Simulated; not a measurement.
NaCl:
```
CELL_PARAMETERS angstrom
      3.44695     0.00000     0.00000
      0.00000     3.44695     0.00000
      0.00000     0.00000     3.44695
ATOMIC_POSITIONS crystal
  Na 0.00000 0.00000 0.00000
  Cl 0.50000 0.50000 0.50000
```

Tensor components refer to the Cartesian frame of this cell.

Question: Give the high-frequency dielectric tensor and the Born effective charge tensors of the independent atoms from DFPT, PBEsol (plane waves, PAW).

Answer: 
ε∞:
```
2.79  0.00  0.00
0.00  2.79  0.00
0.00  0.00  2.79
```
Z* of atom 1 (Na), rows: field, columns: displacement, in e:
```
1.18  0.00  0.00
0.00  1.18  0.00
0.00  0.00  1.18
```
Z* of atom 2 (Cl), rows: field, columns: displacement, in e:
```
-1.18   0.00   0.00
 0.00  -1.18   0.00
 0.00   0.00  -1.18
```

Space group Pm-3m (CsCl type). This is a known high-pressure phase of the composition, computed here at zero pressure and temperature. The cell was relaxed with PBEsol under the symmetry of its start. At this level the phase is dynamically unstable (imaginary phonons).

Potentials: the later of the program's two PAW sets.
